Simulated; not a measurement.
Given:

Li:
```
Li
1.0
    1.52802     0.88220     7.49974
   -1.52802     0.88220     7.49974
    0.00000    -1.76441     7.49974
Li
3
Direct
  0.77775   0.77775   0.77775
  0.22225   0.22225   0.22225
  0.00000   0.00000   0.00000
```

This is the PBEsol-relaxed structure. Cartesian axes are those of the cell as given.

Problem. All from PBEsol (plane waves, PAW), unless another level is named. Predict the Young's modulus.

Solution. 14.2 GPa.

Problem. Next, the highest zone-centre frequency?

Solution. 282 cm⁻¹.

Problem. Give the elastic constants (relaxed ions, GPa).

Solution. C11 = 21.6, C12 = 12.6, C13 = 6.5, C14 = 1.4, C33 = 28.2, C44 = 4.9.

Space group R-3m (9R (Sm type)). The workflow started from a Materials Project entry (that database holds measured and hypothetical structures alike); the Crystallography Open Database files this formula in space group No. 166, but the cells were not matched. It is not the phase usual at ambient conditions (space group No. 229). Symmetry was held in the PBEsol relaxation; whether a distortion lowers the energy is not shown. As this level gives no gap, shear constants depend on the k-mesh and smearing (Fermi–Dirac, 0.1 eV here). As this level gives no gap, phonon frequencies hold no LO–TO term and depend on the k-mesh and smearing (Fermi–Dirac, 0.1 eV here).

Potentials: the earlier of the program's two PAW sets. The files were generated under PBE; for other functionals the program regenerates the frozen cores, and for LDA and PBEsol the local potential too.
